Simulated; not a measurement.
Given:

FeS$_{2}$:
```
CELL_PARAMETERS angstrom
      4.43087     0.00000     0.00000
      0.00000     5.40053     0.00000
      0.00000     0.00000     3.37926
ATOMIC_POSITIONS crystal
  Fe 0.00000 0.00000 0.00000
  Fe 0.50000 0.50000 0.50000
  S  0.20095 0.37783 0.00000
  S  0.70095 0.12217 0.50000
  S  0.29905 0.87783 0.50000
  S  0.79905 0.62217 0.00000
```

This is the r²SCAN-relaxed structure. x, y and z are the axes in which the lattice vectors are written.

Question: All from r²SCAN (plane waves, PAW), unless another level is named. Give the Debye temperature from the elastic constants.

Answer: 723 K.

Question: Give the elastic constants (relaxed ions, GPa).

Answer: C11 = 321, C22 = 416, C33 = 313, C12 = 33.3, C13 = 102, C23 = 38.2, C44 = 106, C55 = 151, C66 = 147.

Space group Pnnm. Symmetry was held in the r²SCAN relaxation; of distortions, only those at the zone centre were tested. The workflow began spin-polarised and lost its moments.

Potentials: the later of the program's two PAW sets.
